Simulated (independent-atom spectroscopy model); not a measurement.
## Rb₂MnO₄: ion backscattering

Material: Rb₂MnO₄, density 3.755 g/cm³ (from a DFT-relaxed cell). Calculated for a thin film: kinematic factor at the mean atomic weight, Rutherford cross section in the laboratory frame with L'Ecuyer screening, area = atoms × cross section. Energy loss, isotope splitting and nuclear resonances are left out, resolution is ideal, and atoms about as light as the ion give no peak.

Input settings:

```yaml
task: "rbs"
elements: ["Rb", "Mn", "O"]
counts: [2, 1, 4]
density: 3.755   # g/cm^3
ion: "Li"
ion_energy: 3.0   # MeV
scattering_angle: 170   # deg
```

Conditions: 3 MeV ⁷Li ions, scattering angle 170°.

```csv
energy (keV),assignment,relative intensity,kinematic factor,cross section (b/sr)
463,O,6.3,0.1544,0.0552
1802,Mn,22.5,0.6006,0.793
2164,Rb,100.0,0.7214,1.77
```

Q: How do the shares of the listed intensity compare with the atomic fractions?

A: Rb: 77.7 % of the intensity, 28.6 % of the atoms; Mn: 17.4 % of the intensity, 14.3 % of the atoms; O: 4.9 % of the intensity, 57.1 % of the atoms. The Rutherford cross section grows roughly as Z².
